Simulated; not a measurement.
Theory: DFT PBE, scalar-relativistic, plane waves, PAW. Settings: cutoff 420 eV, Γ-centred meshes no coarser than 0.19 Å⁻¹ for metals and 0.3 Å⁻¹ for insulators (2π included), Gaussian smearing.

Temperature and zero-point effects are left out. The comparison covers the computed candidates alone. The k mesh leaves about 4 meV/atom of noise in metals. Spin–orbit coupling is left out. No run is spin-polarised.

Problem. Which is lower for AgPt3, the A15 or the BiF3 (D0_3) structure, and by how much?

Solution. The BiF3 (D0_3) structure, by 167 meV/atom. It takes 16.2 Å³/atom against 16.6.

Problem. Which is lower for AgPt3, the Cu3Au (L1_2) or the Na3As structure, and by how much?

Solution. The Cu3Au (L1_2) structure, by 389 meV/atom. It takes 16.0 Å³/atom against 17.3.

Problem. Which is lower for AgPt3, the Na3As or the BiF3 (D0_3) structure, and by how much?

Solution. The BiF3 (D0_3) structure, by 268 meV/atom. It takes 16.2 Å³/atom against 17.3.

Cost: 7 of the runs behind this (PBE cell relaxation) needed 13 s to 3.4 min of wall time each (median 43 s), on 1 to 4 threads of Arm Neoverse V1 or Intel Xeon Platinum 8375C (Ice Lake), where recorded. Some hosts were shared, and the program was a development build.
